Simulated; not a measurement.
AlPd (CsCl type, space group No. 221) at seven volumes, DFT-r²SCAN with PAW potentials, scaled uniformly. One row is withheld.

| V (Å³/atom) | P (GPa) |
|---|---|
| 12.923 | 19.94 |
| 13.349 | 12.13 |
| 13.775 | ? |
| 14.201 | 0.00 |
| 14.627 | -4.69 |
| 15.053 | -8.66 |
| 15.479 | -12.00 |

Q: Fit the shown pressures and predict the withheld one.

A: Third-order Birch–Murnaghan: P = (3/2)B₀(x^(7/2) − x^(5/2))[1 + (3/4)(B′ − 4)(x − 1)] with x = (V₀/V)^(2/3). Least squares on the six rows gives V₀ = 14.201 Å³/atom, B₀ = 169.9 GPa, B′ = 4.63. At V = 13.775, x = 1.0205 and P = 5.55 GPa. The run itself gave 5.55 GPa.

Space group Pm-3m (CsCl type). The start of the workflow was typed in or built on a structure type; the Crystallography Open Database copy checked does not list it. Its standing as an ambient phase is unchecked. Symmetry was held in the r²SCAN relaxation; its stability against distortions is not shown here. No spin polarisation was allowed.

Potentials: the later of the program's two PAW sets.
